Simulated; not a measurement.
## Computed scan of one atom of the cell: ZrN (rock salt)

Relaxed ZrN (rock salt):

```yaml
crystal:
  lattice:
    - [0.00000, 2.29307, 2.29307]
    - [2.29307, 0.00000, 2.29307]
    - [2.29307, 2.29307, 0.00000]
  atoms:
    - { symbol: N, position: [0.00000, 0.00000, 0.00000] }
    - { symbol: Zr, position: [0.50000, 0.50000, 0.50000] }
```

Scan: atom 1 (N, nearest neighbour Zr at 2.293 Å; its periodic images, 3.2 Å or more away, move with it) is displaced towards the nearest neighbour, direction (0.000, 0.000, -1.000) in Cartesian axes, by s. The other atoms stay.

Calculation: r2SCAN (plane waves to 500 eV, PAW, scalar-relativistic). k mesh 14×14×14 (Γ-centred), Fermi-Dirac smearing 0.05 eV. Energies are smeared free energies. Compression counts positive. Left out: 4 of 11 points, with atoms too close for the PAW data. With partly filled bands, energies and forces of such displacements shift with the k mesh and the smearing. F∥ is the force on the atom along that direction. ZrN is run without spin polarisation. ZrN was relaxed with its symmetry unable to fall. The zero of ΔE is the undisplaced structure.

| s (Å) | ΔE (meV/cell) | P (GPa) | F∥ (eV/Å) |
|---|---|---|---|
| -0.414 | 998 | 21.5 | 5.316 |
| -0.276 | 415 | 9.2 | 3.207 |
| -0.138 | 101 | 2.3 | 1.474 |
| 0.000 | 0 | 0.0 | 0.000 |
| 0.138 | 101 | 2.3 | -1.474 |
| 0.276 | 415 | 9.2 | -3.207 |
| 0.414 | 998 | 21.5 | -5.316 |

Summary:

| Property | Value |
|---|---|
| Energy at s = 0.414 Å | 998 meV/cell |
| Force along the line at s = -0.414 Å | 5.32 eV/Å |
| Symmetry of the curve | even: the same for both signs |
| Shape of the curve | a single well with its minimum at or next to zero displacement |
| Force constant k = d²E/ds² at s = 0 (finite differences) | 10.4 eV/Å² |
| Harmonic estimate at the end of the scan | ½ks² = 888 meV/cell against the computed 998 meV/cell, so the well is stiffer than harmonic there |
| Zone-centre optical wavenumber from k | 482 cm⁻¹ |

(A displaced cell: forces are minus the slopes of the energy, force constants its curvatures, and phonons follow from these.)
